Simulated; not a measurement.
A starting guess for NbB2:

```yaml
crystal:
  lattice:
    - [-1.43920, 1.43920, 3.52250]
    - [1.43920, -1.43920, 3.52250]
    - [1.43920, 1.43920, -3.52250]
  atoms:
    - { symbol: Nb, position: [0.00000, 0.00000, 0.00000] }
    - { symbol: B, position: [0.33530, 0.33530, 0.00000] }
    - { symbol: B, position: [0.66470, 0.66470, 0.00000] }
```

What pressure and largest force component does the unnamed program at the PBEsol level (PAW) find here?

15.4 GPa and 0.97 eV/Å.

Cell and atoms are relaxed under the start's symmetry. What changes?

The volume grows by 9.3 % and the energy changes by -598 meV/atom; space group I4/mmm. Structure at the end of this first relaxation, on a 12×12×12 k-mesh:
```yaml
crystal:
  lattice:
    - [-1.61594, 1.61594, 3.05453]
    - [1.61594, -1.61594, 3.05453]
    - [1.61594, 1.61594, -3.05453]
  atoms:
    - { symbol: Nb, position: [0.00000, 0.00000, 0.00000] }
    - { symbol: B, position: [0.36950, 0.36950, 0.00000] }
    - { symbol: B, position: [0.63050, 0.63050, 0.00000] }
```

The cell is a constructed one: a structure type filled with these elements; neither database checked (COD, Materials Project) lists it. COD files the formula under space group No. 191. Its standing as an ambient phase is unchecked. Symmetry was held in the PBEsol relaxation; whether a distortion lowers the energy is not shown. No spin polarisation was allowed.

Potentials: the earlier of the program's two PAW sets. The files were generated under PBE; for other functionals the program regenerates the frozen cores, and for LDA and PBEsol the local potential too.
